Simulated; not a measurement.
TiO$_{2}$:
```yaml
crystal:
  lattice:
    - [5.11905, 0.00000, 0.00000]
    - [0.00000, 9.16956, 0.00000]
    - [0.00000, 0.00000, 5.43977]
  atoms:
    - { symbol: Ti, position: [0.13797, 0.37108, 0.40478] }
    - { symbol: Ti, position: [0.86203, 0.62892, 0.59522] }
    - { symbol: Ti, position: [0.36203, 0.62892, 0.90478] }
    - { symbol: Ti, position: [0.63797, 0.37108, 0.09522] }
    - { symbol: Ti, position: [0.63797, 0.12892, 0.59522] }
    - { symbol: Ti, position: [0.36203, 0.87108, 0.40478] }
    - { symbol: Ti, position: [0.86203, 0.87108, 0.09522] }
    - { symbol: Ti, position: [0.13797, 0.12892, 0.90478] }
    - { symbol: O, position: [0.46470, 0.26999, 0.39074] }
    - { symbol: O, position: [0.53530, 0.73001, 0.60926] }
    - { symbol: O, position: [0.03530, 0.73001, 0.89074] }
    - { symbol: O, position: [0.96470, 0.26999, 0.10926] }
    - { symbol: O, position: [0.96470, 0.23001, 0.60926] }
    - { symbol: O, position: [0.03530, 0.76999, 0.39074] }
    - { symbol: O, position: [0.53530, 0.76999, 0.10926] }
    - { symbol: O, position: [0.46470, 0.23001, 0.89074] }
    - { symbol: O, position: [0.81578, 0.01034, 0.85154] }
    - { symbol: O, position: [0.18422, 0.98966, 0.14846] }
    - { symbol: O, position: [0.68422, 0.98966, 0.35154] }
    - { symbol: O, position: [0.31578, 0.01034, 0.64846] }
    - { symbol: O, position: [0.31578, 0.48966, 0.14846] }
    - { symbol: O, position: [0.68422, 0.51034, 0.85154] }
    - { symbol: O, position: [0.18422, 0.51034, 0.64846] }
    - { symbol: O, position: [0.81578, 0.48966, 0.35154] }
```

Relaxed with PBEsol. Special points in fractions of this cell's reciprocal vectors: Γ (0.000, 0.000, 0.000); X (0.500, 0.000, 0.000); S (0.500, 0.500, 0.000); Y (0.000, 0.500, 0.000); Z (0.000, 0.000, 0.500); U (0.500, 0.000, 0.500); R (0.500, 0.500, 0.500); T (0.000, 0.500, 0.500).

Q: List the band energies nearest the valence-band maximum at these points for DFT-PBEsol with PAW potentials.

A: In eV from the valence-band maximum; about four levels below and three above (degenerate sets whole), none deeper than 8.9 eV; points with the same levels are listed once.

| k | below | above |
|---|---|---|
| Γ | -0.48 -0.25 -0.18 0.00 | 2.35 2.75 2.91 2.91 |
| X | -0.62 -0.62 -0.19 -0.19 | 2.65 2.65 2.90 2.90 |
| S | -0.30 -0.30 -0.30 -0.30 | 2.76 2.76 2.76 2.76 |
| Y | -0.29 -0.29 -0.20 -0.20 | 2.50 2.50 2.84 2.84 |
| Z | -0.66 -0.66 -0.61 -0.61 | 2.81 2.81 3.00 3.00 |
| U | -0.69 -0.69 -0.69 -0.69 | 2.95 2.95 2.95 2.95 |
| R | -0.53 -0.53 -0.53 -0.53 | 3.01 3.01 3.01 3.01 |
| T | -0.53 -0.53 -0.53 -0.53 | 2.94 2.94 2.94 2.94 |

Space group Pbca. The cell was relaxed with PBEsol under the symmetry of its start. The run is not spin-polarised.

Potentials: the earlier of the program's two PAW sets. The files were generated under PBE; for other functionals the program regenerates the frozen cores, and for LDA and PBEsol the local potential too.
